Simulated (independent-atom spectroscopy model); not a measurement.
## X-ray reflectivity of Bi₂Se₃ / Nb / Si

Model calculation of the specular X-ray reflectivity by Parratt recursion with Névot-Croce roughness and Henke factors; no beam divergence or background; θ is the grazing angle of incidence, not 2θ. Photon energy 8047.8 eV; layers from the top.

| layer | density (g/cm³) | thickness (nm) | roughness of its top (nm) |
| --- | --- | --- | --- |
| Bi₂Se₃ | 6.41 | 30.4 | 0.94 |
| Nb | 8.29 | 46.9 | 0.13 |
| Si | 2.33 | substrate | 0.4 |

(θ (°), log₁₀ R): (0.060, -0.01), (0.070, -0.02), (0.080, -0.02), (0.090, -0.02), (0.100, -0.03), (0.110, -0.03), (0.120, -0.03), (0.130, -0.03), (0.140, -0.04), (0.150, -0.04), (0.160, -0.04), (0.170, -0.05), (0.180, -0.05), (0.190, -0.06), (0.200, -0.06), (0.210, -0.07), (0.220, -0.07), (0.230, -0.08), (0.240, -0.08), (0.250, -0.09), (0.260, -0.10), (0.270, -0.11), (0.280, -0.13), (0.290, -0.15), (0.300, -0.17), (0.310, -0.21), (0.320, -0.28), (0.330, -0.42), (0.340, -0.71), (0.350, -0.81), (0.360, -0.59), (0.370, -0.58), (0.380, -0.81), (0.390, -1.58), (0.400, -1.95), (0.410, -1.33), (0.420, -1.05), (0.430, -1.13), (0.440, -1.19), (0.450, -1.17), (0.460, -1.46), (0.470, -2.14), (0.480, -2.01), (0.490, -2.11), (0.500, -2.69), (0.510, -1.87), (0.520, -1.56), (0.530, -1.64), (0.540, -1.95), (0.550, -1.93)

The reflectivity stays below one half from 0.33° on. Away from its ends the grid shows 5 minima deeper than 0.02 in log₁₀ R, and log₁₀ R is -1.9 at 0.55°.
